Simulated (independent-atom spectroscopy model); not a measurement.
# Mg₂CoB₂Ir₅: electron backscattering and penetration

Material: Mg₂CoB₂Ir₅, density 14.006 g/cm³ (from a DFT-relaxed cell). Monte Carlo simulation with 6000 electron tracks, free-atom Dirac elastic cross sections and the Joy-Luo stopping power; no straggling, secondaries or channelling.

Beam tilt 70° from the normal.

| beam (keV) | backscatter coefficient | mean exit energy / beam energy | depth holding 99 % of tracks (nm) | median deposition depth (nm) | radius holding 90 % of exits (nm) |
| --- | --- | --- | --- | --- | --- |
| 2 | 0.62 | 0.76 | 22 | 4.1 | 13 |
| 20 | 0.66 | 0.85 | 620 | 160 | 330 |
| 50 | 0.69 | 0.87 | 2700 | 720 | 1400 |

Run: 1.3 s of CPU time on 1 thread of Intel(R) Xeon(R) Processor @ 2.60GHz (shared host), peak memory 0.87 GiB.
